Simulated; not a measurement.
Starting cell, YN (rock salt):

```xyz
4
Lattice="0.0000 4.9058 4.9058 2.4529 0.0000 2.4529 2.4529 2.4529 0.0000" Properties=species:S:1:pos:R:3 pbc="T T T"
N      0.0000     0.0000     0.0000
N      2.4529     4.9058     2.4529
Y      2.4529     2.4529     2.4529
Y      2.4529     4.9058     4.9058
```

A phonon eigenvector at L = (0.5, 0.0, 0.0) is frozen into this cell: atom i moves by Q times the vector below, so Q is the largest atomic displacement, in Å. The cell is held. (q is in reciprocal vectors of the primitive cell; the cell shown is doubled to hold the pattern.)

```tsv
atom	x	y	z
Y3	0.577	-0.577	-0.577
Y4	-0.577	0.577	0.577
```

Atoms not listed stay in place.

Computed with PBE (plane waves to 420 eV, PAW, scalar-relativistic). k mesh 6×12×12 (Γ-centred), Fermi-Dirac smearing 0.05 eV. YN is run without spin polarisation. YN was relaxed with its symmetry unable to fall.

| Q (Å) | −dE/dQ from forces (eV/Å) |
|---|---|
| -0.180 | 10.159 |
| -0.150 | 8.579 |
| -0.120 | 6.947 |
| -0.090 | 5.259 |
| -0.060 | 3.529 |
| -0.030 | 1.771 |
| 0.000 | 0.000 |
| 0.030 | -1.771 |
| 0.060 | -3.529 |
| 0.090 | -5.259 |
| 0.120 | -6.947 |
| 0.150 | -8.579 |
| 0.180 | -10.159 |

Q: What harmonic wavenumber does the curvature at Q = 0 give?

A: 301 cm⁻¹. E″ = 59.10 eV/Å², M = Σ mᵢ|uᵢ|² = 177.8 u, ν̃ = 521.5·√(|E″|/M).

(A displaced cell: forces are minus the slopes of the energy, force constants its curvatures, and phonons follow from these.)
